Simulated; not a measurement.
# Al2Cu and its competing phases

Theory: DFT PBE, scalar-relativistic, plane waves, PAW. Settings: cutoff 420 eV, Γ-centred meshes spaced at most about 0.3 Å⁻¹, and about 0.25 Å⁻¹ or finer for metals (2π included), Gaussian smearing. No spin polarisation.

Formation energies are uncorrected and refer to the elements' standard structures at the same level.

Temperature and zero-point effects are left out.

The competitors are the elements and 6 reference phases of this chemical system (from databases or known types: Al2Cu, Al3Cu, Al3Cu2, Al4Cu9, AlCu, AlCu3), relaxed at the same level; other known phases may be missing.

The candidate was reached from: Al and Cu ordered on fcc sites, changed on relaxing.

```cif
data_structure
_symmetry_space_group_name_H-M 'P 1'
_symmetry_Int_Tables_number 1
_cell_length_a 6.0198
_cell_length_b 6.0198
_cell_length_c 6.0198
_cell_angle_alpha 153.277
_cell_angle_beta 153.277
_cell_angle_gamma 38.151
_cell_volume 44.04
loop_
_atom_site_label
_atom_site_type_symbol
_atom_site_fract_x
_atom_site_fract_y
_atom_site_fract_z
_atom_site_occupancy
Al1 Al 0.65457 0.65457 0.00000 1
Al2 Al 0.34543 0.34543 0.00000 1
Cu1 Cu 0.00000 0.00000 0.00000 1
```

Question: Is it stable, and against what?

Answer: Not the lowest form: another structure of the same formula lies lower. Its formation energy is -0.092 eV/atom. The lowest competing phase at this composition is this:

| phase | space group | source | share of atoms | ΔE_f (eV/atom) |
| --- | --- | --- | --- | --- |
| Al2Cu | Fm-3m (No. 225) | Materials Project | 1.0000 | -0.185 |

The candidate lies 93 meV/atom above this phase. The candidate matches no cell in the subsets of the Crystallography Open Database and the Materials Project at hand. It is metastable at best. Whether it is a true minimum wasn't tested by phonons. The Crystallography Open Database lists this formula in another space group (No. 140).
